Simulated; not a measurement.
Polymorphs of BeS, each relaxed with PBEsol in a plane-wave PAW code:

A: zinc blende (F-43m), a = 4.838 Å, b = 4.838 Å, c = 4.838 Å, α = 90.00°, β = 90.00°, γ = 90.00°

B: P6_422, a = 3.4233 Å, b = 3.4233 Å, c = 7.7460 Å, α = 90.00°, β = 90.00°, γ = 120.00°

C: CsCl type (Pm-3m), a = b = c = 2.895 Å, α = β = γ = 90.00°

D: wurtzite (P6_3mc), a = 3.412 Å, b = 3.412 Å, c = 5.624 Å, α = 90.00°, β = 90.00°, γ = 120.00°

E: NiAs type (P6_3/mmc), a = b = 3.2710 Å, c = 5.2065 Å, α = β = 90.00°, γ = 120.00°

F: rock salt (Fm-3m), a = b = c = 4.590 Å, α = β = γ = 90.00°

Put the candidates in order of energy per atom at 0 K, lowest first, for PBEsol.

A (+0 meV/atom), D (+6 meV/atom), B (+290 meV/atom), E (+452 meV/atom), F (+494 meV/atom), C (+1419 meV/atom)

Give each one's gap.

A 2.91 eV; B 2.48 eV; C no gap; D 3.44 eV; E 1.39 eV; F 0.94 eV.

Constructed cells (a structure type filled with these elements, in neither database checked): C. Typed or built starts, not in the databases checked: B; D; E; F. Unstable at this level: C; E; F. All cells were relaxed under the symmetry of their starts (and spin orders); stability against distortions was not tested throughout.

Energies hold the estimated change up to a 700 eV cutoff; steps of a few meV lie near the error of the meshes.

Potentials: the earlier of the program's two PAW sets. The files were generated under PBE; for other functionals the program regenerates the frozen cores, and for LDA and PBEsol the local potential too.
